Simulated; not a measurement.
An unnamed-code run. Input:

Unnamed-code input:
```yaml
crystal:
  lattice:
    - [7.3366259526, 0.0, 0.0]
    - [-3.6683129763, 6.353704453, 0.0]
    - [0.0, 0.0, 3.4220012694]
  atoms:
    - { symbol: Mg, position: [0.3839753084, 0.3839753084, 0.0] }
    - { symbol: Mg, position: [0.0, 0.6160246916, 0.0] }
    - { symbol: Mg, position: [0.6160246916, 0.0, 0.0] }
    - { symbol: Ga, position: [0.7192246949, 0.7192246949, 0.5] }
    - { symbol: Ga, position: [0.0, 0.2807753051, 0.5] }
    - { symbol: Ga, position: [0.2807753051, 0.0, 0.5] }
    - { symbol: Au, position: [0.0, 0.0, 0.0] }
    - { symbol: Au, position: [0.6666666667, 0.3333333333, 0.5] }
    - { symbol: Au, position: [0.3333333333, 0.6666666667, 0.5] }
kpoints:
  mp_grid: { grid: [7, 7, 12] }
  band_path:
    path:
      - [[0.0, 0.0, 0.0], [0.5, 0.0, 0.0], [0.3333333333, 0.3333333333, 0.0], [0.0, 0.0, 0.0], [0.0, 0.0, 0.5], [0.5, 0.0, 0.5], [0.3333333333, 0.3333333333, 0.5], [0.0, 0.0, 0.5]]  # Γ-M-K-Γ-A-L-H-A
      - [[0.5, 0.0, 0.5], [0.5, 0.0, 0.0]]  # L-M
      - [[0.3333333333, 0.3333333333, 0.5], [0.3333333333, 0.3333333333, 0.0]]  # H-K
    npoints: 12
hamiltonian:
  xc: r2scan
  pseudopotentials: { kind: paw }
scf:
  n_extra_bands: 18
  convergence: { dr2_threshold: 0.0000000001 }
  occupations: { method: gaussian, width: 0.1 }
checkpoint: { write: metal.run }
output:
  forces: true
  stress: true
  eigenvalues: true
  cutoff_correction: 700 eV
  dos:
    e_range: [-15.0, 12.0]
    de: 0.05
    nscf_kmesh: { grid: [10, 10, 18] }
    projected: { site_lists: { cell: [Au, Ga, Mg] } }
```

Output (shortened):

```
Pseudopotentials: kind: paw
Pseudopotential: Mg, paw, valence charge 10
Pseudopotential: Ga, paw, valence charge 13
Pseudopotential: Au, paw, valence charge 19
Functional definition: r2SCAN
Crystal: 9 atoms, lattice volume = 159.516 Å³
Basis set: ecut = 500 eV, 4075 PW (Γ), exchange–correlation on 216×216×100 points (64 copies of the dense FFT grid, shifted against one another)
Bands: 81, of which v1, the nominal top of the filled ones, is band 63 counted from 1 (62 counted from 0)
Symmetry: 12 space group operations
Space group: P-62m (ITA 189), of the structure as read, at distance tolerance 5.4e-5 Å
k-points: 56 of 588 (time reversal used)
PAW frozen core: Mg, regenerated for the run's functional
PAW frozen core: Ga, regenerated for the run's functional
PAW frozen core: Au, regenerated for the run's functional
Initial wavefunctions: pseudopotential atomic-orbital guess
Eigensolver: davidson
Functional: x = r2scan, c = r2scan; τ floored in thin density (d = 2e-4 eV/Å³)
SCF iter   1: F=—  HF=-56644.487482 eV  |F-HF|=—  |Δ(HF+E_count)|=         —  Δρ=1.07e-2  dr2=1.75e-1  dr2_τ=5.27e-2  ethr=1.77e-3  ⟨swp⟩=5.2  Hψ=16311  notcnv=0  defer=240
all-band conjugate gradients solve this SCF's bands
preconditioner: auto → Kerker (q_TF=auto, 2.623 Å⁻¹)
SCF iter   2: F=—  HF=-56644.566431 eV  |F-HF|=—  |Δ(HF+E_count)|=   7.89e-2  Δρ=3.98e-3  dr2=3.68e-2  dr2_τ=2.75e-3  ethr=1.39e-4  ⟨swp⟩=2.0  Hψ=7820  notcnv=0  defer=636
SCF iter   3: F=—  HF=-56644.566232 eV  |F-HF|=—  |Δ(HF+E_count)|=   1.98e-4  Δρ=2.40e-3  dr2=1.37e-2  dr2_τ=3.17e-4  ethr=2.92e-5  ⟨swp⟩=2.9  Hψ=6795  notcnv=0  defer=636
SCF iter   4: F=—  HF=-56644.566183 eV  |F-HF|=—  |Δ(HF+E_count)|=   4.96e-5  Δρ=9.71e-4  dr2=3.23e-3  dr2_τ=9.29e-5  ethr=1.08e-5  ⟨swp⟩=2.0  Hψ=6042  notcnv=0  defer=636
SCF iter   5: F=—  HF=-56644.565958 eV  |F-HF|=—  |Δ(HF+E_count)|=   2.24e-4  Δρ=4.24e-4  dr2=5.07e-4  dr2_τ=5.63e-6  ethr=2.56e-6  ⟨swp⟩=2.0  Hψ=6087  notcnv=0  defer=636
SCF iter   6: F=—  HF=-56644.566005 eV  |F-HF|=—  |Δ(HF+E_count)|=   4.65e-5  Δρ=1.09e-4  dr2=1.64e-5  dr2_τ=5.71e-7  ethr=4.03e-7  ⟨swp⟩=2.6  Hψ=6505  notcnv=0  defer=636
SCF iter   7: F=—  HF=-56644.566019 eV  |F-HF|=—  |Δ(HF+E_count)|=   1.41e-5  Δρ=3.60e-5  dr2=2.70e-6  dr2_τ=1.37e-7  ethr=1.31e-8  ⟨swp⟩=2.0  Hψ=7304  notcnv=0  defer=636
SCF iter   8: F=—  HF=-56644.566040 eV  |F-HF|=—  |Δ(HF+E_count)|=   2.11e-5  Δρ=1.31e-5  dr2=5.15e-7  dr2_τ=1.25e-8  ethr=2.14e-9  ⟨swp⟩=2.8  Hψ=7532  notcnv=0  defer=636
SCF iter  13: F=-56644.566040 eV  HF=-56644.566040 eV  |F-HF|=7.28e-12  |Δ(HF+E_count)|=  1.02e-10  Δρ=9.19e-8  dr2=1.93e-11  dr2_τ=3.45e-13  ethr=1.00e-12  ⟨swp⟩=10.6  Hψ=24014  notcnv=0
SCF 1 converged in 13 iterations: F = -56644.566040 eV  dr2 = 1.93e-11
NSCF: frozen V_eff on 111 k-points
NSCF: frozen V_eff on 140 k-points
SCF converged after 13 iterations
Free energy (F): -56644.566040 eV
Harris-Foulkes:  -56644.566040 eV  (|F-HF|=7.28e-12)
Internal energy: -56644.547469 eV  (E = F + TS)
E sigma→0 (E₀):  -56644.556754 eV
Entropy (-TS):   -0.018571 eV (-2.063 meV/atom)
Estimated correction to a cutoff of 700 eV: -0.011656 eV
Fermi energy:    12.842205 eV
--- Per-component energies (eV) ---
  E_band       = -2085.344204
  E_kinetic    = 2387.370036
  E_local      = -16163.186244  (includes V_loc(G=0)·N_el)
  E_nonlocal   = 1778.868189
  E_hartree    = 6786.365758
  E_xc         = -928.269091
  E_vxc        = -1229.244105  (∫ρ·V_xc dr)
  E_paw        = -36083.362116  (= ΣΔE_a)
  E_vpaw       = -2515.260659  (= ΣTr[D̂ρ^β])
  E_aug_tail   = 0.001935  (compensation charges beyond the density's cutoff)
  E_vtau       = 83.375126  (kinetic-family band-sum trace: ∫τ·v_τ [+ j·A + Jᵃ·Aᵃ] dr)
  E_ewald      = -14419.769131
  E_core_change = -2.566805  (= ΣΔE_core)
  E_smearing   = -0.018571  (= −TS)
  E_closure    =  0.000000  (closes the sum)
  Σ components = -56644.566040   (vs F -56644.566040, Δ=0.00e0)
  [band-id]    e_kinetic+e_local+e_nonlocal+2·e_hartree+e_vxc+e_vpaw+e_augmentation_tail+e_vtau = -2085.344206   (vs E_band -2085.344204, Δ=-2.21e-6)
--- Forces (eV/Å), atoms counted from 1 ---
  atom   1  Mg     0.00000204     0.00000353     0.00000000
  atom   2  Mg     0.00000204    -0.00000353     0.00000000
  atom   3  Mg    -0.00000408     0.00000000     0.00000000
  atom   4  Ga     0.00003162     0.00005477     0.00000000
  atom   5  Ga     0.00003162    -0.00005477     0.00000000
  atom   6  Ga    -0.00006324     0.00000000     0.00000000
  atom   7  Au     0.00000000     0.00000000     0.00000000
  atom   8  Au     0.00000000     0.00000000     0.00000000
  atom   9  Au     0.00000000     0.00000000     0.00000000
  max |Σ_I F_I| component: 5.84e-17 eV/Å
--- Stress (GPa, compression-positive) ---
        0.000104       0.000000       0.000000
        0.000000       0.000104       0.000000
        0.000000       0.000000       0.001262
  P = ⅓ Tr σ = 0.0005 GPa (0.005 kbar)
  The stress holds the Pulay correction. Without it, at fixed plane waves, as pw.x and ABINIT print it: P = -0.0573 GPa
  The stress includes an estimate of the error left by incomplete SCF convergence (largest component  0.0000 GPa …
--- Band table (eV; the first three rows and the last of 56) ---
  k-point 0: bands = ["-96.0577", "-95.7924", "-95.7924", "-66.3056", "-66.3056", "-66.3056", "-46.8790", "-46.8790", "-46.8421", "-46.6347", "-46.6347", "-46.6343", "-46.6343", "-46.5343", "-46.5342", "-31.4180", "-31.4180", "-31.4179", "-31.4053", "-31.4053", "-31.4053", "-31.3958", "-31.3943", "-31.3943", "-2.6756", "-2.6530", "-2.6530", "-2.6245", "-2.6245", "-2.6132", "-2.6060", "-2.6034", "-2.6034", "-2.5824", "-2.5790", "-2.5790", "-2.5769", "-2.5769", "-2.5703", "2.0338", "4.7703", "4.7703", "5.6554", "6.4263", "6.6841", "6.6841", "6.9408", "7.0064", "7.0064", "7.3511", "7.4997", "7.5276", "7.5276", "7.9072", "7.9072", "8.0069", "8.0069", "8.4308", "8.4308", "8.8173", "8.8173", "14.6090", "14.6090", "14.8495", "15.4366", "17.1024", "17.1024", "18.0929", "18.4282", "18.9868", "18.9868", "19.7698", "19.9412", "19.9412", "20.6104", "20.6104", "20.6922", "20.7069", "20.9548", "21.3926", "21.3926"]
  k-point 1: bands = ["-96.0576", "-95.7924", "-95.7924", "-66.3056", "-66.3056", "-66.3056", "-46.8789", "-46.8789", "-46.8431", "-46.6347", "-46.6347", "-46.6342", "-46.6342", "-46.5352", "-46.5352", "-31.4180", "-31.4180", "-31.4179", "-31.4059", "-31.4059", "-31.4058", "-31.3958", "-31.3943", "-31.3943", "-2.6699", "-2.6476", "-2.6476", "-2.6262", "-2.6262", "-2.6195", "-2.6028", "-2.6025", "-2.6025", "-2.5821", "-2.5803", "-2.5803", "-2.5784", "-2.5784", "-2.5727", "2.1313", "4.8131", "4.8131", "5.7832", "6.5600", "6.6945", "6.6945", "6.9986", "6.9986", "7.0151", "7.3480", "7.4728", "7.4728", "7.5172", "7.8374", "7.8374", "7.9275", "7.9275", "8.5287", "8.5287", "8.9498", "8.9498", "14.5661", "14.7299", "14.7299", "14.9692", "17.0859", "17.0859", "17.9747", "17.9747", "18.2088", "18.5058", "19.5336", "19.9636", "20.0981", "20.0981", "20.3151", "20.4514", "20.4514", "20.9642", "20.9642", "21.2903"]
  k-point 2: bands = ["-96.0576", "-95.7924", "-95.7924", "-66.3055", "-66.3055", "-66.3055", "-46.8787", "-46.8787", "-46.8458", "-46.6345", "-46.6345", "-46.6340", "-46.6340", "-46.5379", "-46.5378", "-31.4178", "-31.4178", "-31.4177", "-31.4073", "-31.4072", "-31.4072", "-31.3955", "-31.3942", "-31.3942", "-2.6546", "-2.6358", "-2.6358", "-2.6323", "-2.6279", "-2.6279", "-2.5998", "-2.5998", "-2.5981", "-2.5881", "-2.5881", "-2.5821", "-2.5785", "-2.5785", "-2.5785", "2.4193", "4.9327", "4.9327", "6.1580", "6.6995", "6.6995", "6.9561", "6.9833", "6.9833", "7.2036", "7.3565", "7.3911", "7.3911", "7.5670", "7.6877", "7.6877", "7.7624", "7.7624", "8.7133", "8.7133", "9.2851", "9.2851", "13.0800", "14.9730", "14.9730", "15.1690", "16.2548", "16.2548", "17.4642", "17.5244", "17.5244", "18.1125", "18.7041", "18.8085", "18.9984", "18.9984", "20.4418", "20.4418", "20.6881", "21.2328", "21.2328", "22.8723"]
  k-point 55: bands = ["-96.0574", "-95.7922", "-95.7922", "-66.3053", "-66.3053", "-66.3052", "-46.8778", "-46.8778", "-46.8568", "-46.6337", "-46.6334", "-46.6333", "-46.6331", "-46.5486", "-46.5486", "-31.4175", "-31.4172", "-31.4171", "-31.4132", "-31.4131", "-31.4129", "-31.3943", "-31.3942", "-31.3938", "-2.6820", "-2.6458", "-2.6455", "-2.6216", "-2.6213", "-2.6130", "-2.6111", "-2.6087", "-2.5999", "-2.5766", "-2.5762", "-2.5745", "-2.5653", "-2.5583", "-2.5572", "4.9032", "5.1414", "5.7049", "6.0301", "6.5652", "6.6786", "6.7534", "6.8002", "7.1443", "7.2054", "7.3006", "7.3438", "7.4603", "7.5429", "7.6326", "7.7202", "9.1869", "9.4214", "9.4250", "9.4518", "9.8546", "11.0783", "11.2595", "12.0992", "12.6988", "13.2326", "14.1681", "15.0148", "15.1886", "15.7543", "16.9753", "17.0886", "17.1746", "17.4180", "17.6063", "18.3821", "18.7921", "19.1766", "19.3562", "21.7865", "22.1493", "23.5723"]
  band table: 81 of 81 bands, residual norms ≤ 1.0e-3 eV
```

Cost: about 13 core-minutes (a rough figure) on shared cores.

The workflow started from a Materials Project entry (that database holds measured and hypothetical structures alike); the Crystallography Open Database files this formula in space group No. 189, but the cells were not matched. Its standing as an ambient phase is unchecked. Symmetry was held in the r²SCAN relaxation; its stability against distortions is not shown here. Axis ratios of metals converge slowly with the k-mesh, so a and c are less sure than the volume. Spin–orbit coupling is left out wherever it is not named.

Potentials: the later of the program's two PAW sets.

The unnamed code is a plane-wave DFT program.
